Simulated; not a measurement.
Sb in I4₁32

```cif
data_Sb8
_chemical_formula_sum 'Sb8'
_space_group_name_H-M_alt 'I4132'
_space_group_IT_number 214
_space_group_name_Hall 'I 4bd 2c 3'
_cell_length_a 7.97870
_cell_length_b 7.97870
_cell_length_c 7.97870
_cell_angle_alpha 90.000
_cell_angle_beta 90.000
_cell_angle_gamma 90.000
loop_
_atom_site_label
_atom_site_type_symbol
_atom_site_symmetry_multiplicity
_atom_site_Wyckoff_symbol
_atom_site_fract_x
_atom_site_fract_y
_atom_site_fract_z
_atom_site_occupancy
Sb1 Sb 8 a 0.12500 0.12500 0.12500 1
```

How many optical modes are there at Γ, of which symmetry, and which show in IR and Raman spectra?

Point group 432, 4 atoms in the primitive cell, 12 modes. Γ = A2 + E + 2T1 + T2. Acoustic: T1. IR active: T1. Raman active: E + T2. Silent: A2. (Labels as in phonopy's character tables, standard setting.)

Which tensor components does the point group allow?


| Item | Result |
|---|---|
| Point group | 432 |
| Centre of inversion | no |
| Chiral (Sohncke) group | yes |
| Spontaneous polarisation | forbidden |
| Dielectric tensor | 1 independent; non-zero ε11, ε22, ε33 |
| Piezoelectric tensor | all zero |
| Elastic tensor | 3 independent; non-zero C11, C12, C13, C22, C23, C33, C44, C55, C66 |

(Cartesian frame: a along x, b in the xy plane; Voigt indices.)

Relaxed structure: PBEsol, not spin-polarised, no dispersion term. This is a model phase: the elements were set into a structure type, and it need not exist. Worked out with spglib and pymatgen to 0.01 Å.
